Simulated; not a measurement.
The relaxed structure here is a generated cell of ZnSe: the first start was made by placing the elements on the sites of a structure type, and the end was not matched to a known phase here, so it may be hypothetical. Known forms of ZnSe include space group No. 216.

One stationary structure of ZnSe. All values below come from PBEsol (plane waves to 420 eV, PAW, scalar-relativistic).

```xyz
2
Lattice="3.6667 0.0000 0.0000 -1.8334 3.1755 0.0000 0.0000 0.0000 3.2746" Properties=species:S:1:pos:R:3 pbc="T T T"
Zn     0.0000     0.0000     0.0000
Se     0.0000     2.1170     1.6373
```

Determine the symmetry and give the standard cell with its independent sites.

Space group P-6m2 (No. 187); a = b = 3.667 Å, c = 3.275 Å, α = β = 90.00°, γ = 120.00°

```
atom  site  symmetry       x       y       z
----  ----  --------  ------  ------  ------
Zn      1a      -6m2  0.0000  0.0000  0.0000
Se      1d      -6m2  0.3333  0.6667  0.5000
```

This is the AFLOW prototype AB_hP2_187_d_a (B_h, as in WC).

Give the shortest distances between elements (the closest pairs, up to four, under 3.6 Å).

Se–Zn 2.68 Å; Se–Se 3.27 Å; Zn–Zn 3.27 Å.

```json
{
 "volume_per_atom": "19.06 Å³",
 "band_gap": "zero (metallic)",
 "Density of states at the Fermi level": "about 0.40 states/eV/atom (0.05 eV Fermi–Dirac broadening, 15×15×14 k-mesh)"
}
```

No spin polarisation in the result.

The run could not lower the symmetry of its start; a shaken copy of this end point relaxes with PBEsol to F-43m (No. 216), 0.48 eV/atom lower.
